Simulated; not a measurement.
In DFT-PBE with PAW potentials, ZrO2 in the tetragonal phase (P4_2/nmc; Zr on 2a, O on 4d) relaxes to a = 3.621 Å, c = 5.283 Å. Against the elements it lies at -325 kJ/mol-atom, with no fitted shifts.

The Kohn–Sham gap is 4.03 eV (indirect). The valence maximum lies on the M–Γ line, 54 % of the way from M and the conduction minimum at Γ. HSE06 on the same cell gives 5.68 eV. Gap from PBE with spin–orbit coupling: 4.04 eV. The electron mass is 0.61, 0.61, 2.3 mₑ (principal values). The hole mass is 0.72, 2.1, 8.4 mₑ (principal values).

An equation-of-state fit gives a bulk modulus of 153 GPa. Bader charges are Zr +2.61, O -1.30 e.

This is a known high-temperature phase of the composition, computed here at zero pressure and temperature. Symmetry was held in the PBE relaxation; its stability against distortions is not shown here. No spin polarisation was allowed. The references are the lowest solids computed at this level, not always the standard phases (solids in place of the gases). Scalar-relativistic: spin–orbit coupling is off unless named, which matters more the heavier the elements.

Potentials: the later of the program's two PAW sets.
